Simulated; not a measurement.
Pd:
```
CELL_PARAMETERS angstrom
      2.75194     0.00000     0.00000
     -1.37597     2.38325     0.00000
      0.00000     0.00000     9.06985
ATOMIC_POSITIONS crystal
  Pd 0.00000 0.00000 0.00000
  Pd 0.00000 0.00000 0.50000
  Pd 0.33333 0.66667 0.25000
  Pd 0.66667 0.33333 0.75000
```
The run started spin-polarised and ended ferromagnetic.

Relaxed with r²SCAN+D4. Special points in fractions of this cell's reciprocal vectors: Γ (0.000, 0.000, 0.000); M (0.500, 0.000, 0.000); K (0.333, 0.333, 0.000); A (0.000, 0.000, 0.500); L (0.500, 0.000, 0.500); H (0.333, 0.333, 0.500).

List the band energies nearest the Fermi level at these points for plane-wave PAW r²SCAN+D4.

In eV from the Fermi level; about four levels below and three above (degenerate sets whole), none deeper than 8.9 eV; … stands for higher levels left out; points with the same levels are listed once.

| k | below | above |
|---|---|---|
| Γ ↑ | -1.03 -1.03 -0.46 -0.46 | 1.22 7.29 … |
| M ↑ | -0.28 -0.19 -0.17 -0.17 | 1.70 2.69 3.86 |
| K ↑ | -0.84 -0.76 -0.76 -0.53 | 6.24 6.24 6.36 |
| A ↑ | -0.70 -0.70 -0.70 -0.70 | … |
| L ↑ | -0.33 -0.33 -0.18 -0.18 | 2.60 2.60 4.05 4.05 |
| H ↑ | -0.68 -0.68 -0.53 -0.53 | 6.55 6.55 6.69 6.69 |
| Γ ↓ | -0.62 -0.62 -0.01 -0.01 | 1.16 7.59 … |
| M ↓ | -2.25 -1.95 -1.54 -1.53 | 0.01 0.15 0.16 |
| K ↓ | -0.32 -0.14 -0.14 -0.04 | 6.40 6.40 6.54 |
| A ↓ | -0.27 -0.27 -0.27 -0.27 | … |
| L ↓ | -0.90 -0.90 -0.45 -0.45 | 0.19 0.19 0.37 0.37 |
| H ↓ | -1.21 -1.21 -0.17 -0.17 | 0.05 0.05 6.68 6.68 |

Space group P6_3/mmc (dhcp (α-La type)). The workflow started from a Materials Project entry (that database holds measured and hypothetical structures alike); the Crystallography Open Database copy checked does not list it. It is not the phase usual at ambient conditions (space group No. 225). Symmetry was held in the r²SCAN+D4 relaxation; its stability against distortions is not shown here. The final state is ferromagnetic, the only order run, not a proven ground state. Other orbital occupations within this spin state were not tried. The pairwise dispersion correction was not fitted to metals. Scalar-relativistic: spin–orbit coupling is off unless named, which matters more the heavier the elements.

Potentials: the later of the program's two PAW sets.
